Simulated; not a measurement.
Ta5Si3:
```yaml
crystal:
  lattice:
    - [-3.25153, 3.25153, 5.90766]
    - [3.25153, -3.25153, 5.90766]
    - [3.25153, 3.25153, -5.90766]
  atoms:
    - { symbol: Ta, position: [0.01444, 0.18505, 0.50000] }
    - { symbol: Ta, position: [0.98556, 0.81495, 0.50000] }
    - { symbol: Ta, position: [0.18505, 0.68505, 0.17061] }
    - { symbol: Ta, position: [0.81495, 0.31495, 0.82939] }
    - { symbol: Ta, position: [0.68505, 0.51444, 0.50000] }
    - { symbol: Ta, position: [0.31495, 0.48556, 0.50000] }
    - { symbol: Ta, position: [0.51444, 0.01444, 0.82939] }
    - { symbol: Ta, position: [0.48556, 0.98556, 0.17061] }
    - { symbol: Ta, position: [0.50000, 0.50000, 0.00000] }
    - { symbol: Ta, position: [0.00000, 0.00000, 0.00000] }
    - { symbol: Si, position: [0.13022, 0.63022, 0.76044] }
    - { symbol: Si, position: [0.86978, 0.36978, 0.23956] }
    - { symbol: Si, position: [0.63022, 0.86978, 0.50000] }
    - { symbol: Si, position: [0.36978, 0.13022, 0.50000] }
    - { symbol: Si, position: [0.75000, 0.75000, 0.00000] }
    - { symbol: Si, position: [0.25000, 0.25000, 0.00000] }
```

Relaxed with PBEsol (plane waves, PAW). Indices refer to the conventional cell of I4/mcm, a = 6.5031 Å, b = 6.5031 Å, c = 11.8153 Å, α = 90.00°, β = 90.00°, γ = 90.00°.

Q: Simulate the powder diffraction pattern (Ag Kα, λ = 0.560885 Å; lines above 1 %) up to 2θ = 30°.

A: Simulated powder pattern, Ag Kα, λ = 0.560885 Å (kinematic, ideal powder, no thermal factors, no anomalous dispersion; the 30 strongest lines at most, above 1 %, up to 2θ = 30°):

```csv
2θ (°),d (Å),I/Imax (%),hkl
8.87,3.629,15,(112)
10.90,2.954,7.0,(004)
11.30,2.849,17,(202)
11.40,2.824,39,(211)
12.96,2.485,21,(114)
13.77,2.340,100,(213)
14.01,2.299,11,(220)
14.74,2.186,31,(204)
15.68,2.056,42,(310)
16.38,1.969,16,(006)
20.67,1.563,9.8,(411)
21.08,1.533,7.6,(330)
21.79,1.484,5.6,(332)
22.08,1.464,22,(413)
22.15,1.460,20,(217)
22.24,1.454,6.9,(420)
22.71,1.424,9.0,(404)
22.74,1.422,19,(316)
23.79,1.361,20,(334)
26.81,1.210,5.4,(336)
27.00,1.201,4.1,(521)
27.04,1.200,5.7,(318)
27.11,1.197,6.4,(219)
27.72,1.171,5.8,(514)
27.74,1.170,4.3,(426)
28.12,1.155,15,(523)
28.17,1.152,10,(417)
29.13,1.115,4.9,(530)
29.26,1.110,4.6,(2 0 10)
29.99,1.084,7.6,(600)
```

The workflow started from a Materials Project entry (that database holds measured and hypothetical structures alike); the Crystallography Open Database files this formula in space group No. 140, but the cells were not matched. Its standing as an ambient phase is unchecked. The PBEsol relaxation kept the symmetry of its start; whether a distortion lowers the energy is not shown. The run is not spin-polarised. Spin–orbit coupling is left out wherever it is not named.

Potentials: the later of the program's two PAW sets.
